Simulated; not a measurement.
Here is the system:

SnTe:
```
SnTe
1.0
    0.00000     3.20472     3.20472
    3.20472     0.00000     3.20472
    3.20472     3.20472     0.00000
Sn Te
1 1
Cartesian
  0.00000   0.00000   0.00000
  3.20472   3.20472   3.20472
```

This is the PBE-relaxed structure.

All from DFT-PBE with PAW potentials, unless another level is named. Predict the formation energy from the elements (no fitted shifts).

-28 kJ/mol-atom.

What about the HSE06 gap on the PBE cell?

0.30 eV.

Predict the band gap.

0.05 eV (direct).

What about the valence-band maximum?

at L.

Space group Fm-3m (rock salt). The cell was relaxed with PBE under the symmetry of its start. The references are the lowest solids computed at this level, not always the standard phases. Scalar-relativistic: spin–orbit coupling is off unless named, which matters more the heavier the elements.

Potentials: the later of the program's two PAW sets.
